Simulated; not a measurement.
Starting structure, C put at a top Ga site (GaIr, Pm-3m (No. 221), (1 0 0) face):

```yaml
crystal:
  lattice:
    - [3.05641, 0.00000, 0.00000]
    - [0.00000, 3.05641, 0.00000]
    - [0.00000, 0.00000, 26.64103]
  atoms:
    - { symbol: Ir, position: [0.50000, 0.50000, 0.31906] }
    - { symbol: Ga, position: [0.00000, 0.00000, 0.37642] }
    - { symbol: Ir, position: [0.50000, 0.50000, 0.43378] }
    - { symbol: Ga, position: [0.00000, 0.00000, 0.49135] }
    - { symbol: Ir, position: [0.50000, 0.50000, 0.54818] }
    - { symbol: Ga, position: [0.00000, 0.00000, 0.60880] }
    - { symbol: C, position: [0.00000, 0.00000, 0.68312] }
```

Method: DFT PBE, scalar-relativistic, plane waves, PAW. Cutoff 420 eV; k points 9×9×1 on the computed 7-atom cell (Γ-centred); Gaussian smearing, width 0.10 eV; no spin polarisation. A dipole correction removes the field between periodic images along c.

Atoms 1, 2, 3 (counted from 1) are held. The cell is fixed. Force threshold 0.03 eV/Å.

**Question.** Where does it end?

**Answer.** The energy falls by 0.001 eV in 3 steps, to:

```xyz
7
Lattice="3.0564 0.0000 0.0000 0.0000 3.0564 0.0000 0.0000 0.0000 26.6410" Properties=species:S:1:pos:R:3 pbc="T T T"
Ir    1.5282    1.5282    8.5000
Ga    0.0000    0.0000   10.0282
Ir    1.5282    1.5282   11.5564
Ga    0.0000    0.0000   13.1028
Ir    1.5282    1.5282   14.6011
Ga    0.0000    0.0000   16.2114
C     0.0000    0.0000   18.1879
```

The end is the local minimum or symmetric point that this start leads to. The slab is only 7.6 Å thick, so the energy isn't converged with thickness.

Spin–orbit coupling is left out, which can shift energies with elements as heavy as these.

Wall-clock times: PBE cell relaxation (2 atoms), 1.9 s on 4 threads of AMD EPYC 9R45 (Zen 5); PBE relaxation (2 runs, 6 to 7 atoms), 73 s to 1.9 min each on one thread (processor not recorded). The times give a sense of scale, and aren't a controlled comparison. Some hosts were shared, so the times are rough. The program was a development build.
